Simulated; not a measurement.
Cu₃Sn (space group P6_3/mmc)

```yaml
crystal:
  lattice:
    - [5.48113, 0.00000, 0.00000]
    - [-2.74057, 4.74680, 0.00000]
    - [0.00000, 0.00000, 4.25397]
  atoms:
    - { symbol: Cu, position: [0.15570, 0.84430, 0.75000] }
    - { symbol: Cu, position: [0.84430, 0.15570, 0.25000] }
    - { symbol: Cu, position: [0.31139, 0.15570, 0.25000] }
    - { symbol: Cu, position: [0.68861, 0.84430, 0.75000] }
    - { symbol: Cu, position: [0.15570, 0.31139, 0.75000] }
    - { symbol: Cu, position: [0.84430, 0.68861, 0.25000] }
    - { symbol: Sn, position: [0.33333, 0.66667, 0.25000] }
    - { symbol: Sn, position: [0.66667, 0.33333, 0.75000] }
```

The slice is a (-1 1 0 0) plane (indices of the conventional cell) through the point (0.844, 0.689, 0.250) (fractional), spanned by u = [001] and v = [110] in vectors of this cell: u (4.25 Å) and v (5.48 Å, at 90° to u). It covers one period; positions are fractions (u, v).

Level of theory: PBEsol (plane waves to 420 eV, PAW, scalar-relativistic). k mesh 10×10×11. Near the nuclei the fields are pseudised (PAW); where an atom keeps semicore shells as valence, they peak there. Cu3Sn is run without spin polarisation. Cu3Sn was relaxed with its symmetry unable to fall. This structure of Cu3Sn comes from the Materials Project and wasn't matched to a measured cell, so whether it has been observed is unchecked.

Question: What is the ELF at the midpoint of the shortest Cu–Cu line in this plane (2.56 Å)?

Answer: 0.2.

Question: What is the valence density on the shortest Cu–Cu line in this plane (2.56 Å), at its midpoint?

Answer: 0.27 e/Å³.

Question: Sketch the valence electron density on this plane as a map.

Answer: 
```
v \ u  0.00  0.12  0.24  0.36  0.48  0.60  0.72  0.84  0.96
-----  ----  ----  ----  ----  ----  ----  ----  ----  ----
0.88    0.3  -0.1  -0.6  -0.6  -0.4  -0.5  -0.6  -0.4   0.3
0.75   -0.8  -0.8  -0.7  -0.3   0.0  -0.2  -0.6  -0.8  -0.8
0.62   -0.2  -0.4  -0.6  -0.5  -0.3  -0.4  -0.6  -0.5  -0.2
0.50    1.7   0.8  -0.5  -0.7  -0.6  -0.6  -0.6   0.3   1.6
0.38    0.9   0.2  -0.5  -0.6  -0.5  -0.6  -0.6  -0.1   0.8
0.25   -0.6  -0.6  -0.7  -0.4   0.2  -0.1  -0.6  -0.7  -0.6
0.12    0.3  -0.1  -0.6  -0.5  -0.3  -0.5  -0.6  -0.4   0.3
0.00    1.8   0.9  -0.4  -0.7  -0.6  -0.7  -0.6   0.4   1.7
```

Values: log₁₀ of the valence density in e/Å³. The scale is logarithmic, as a density can span decades between atoms and voids.
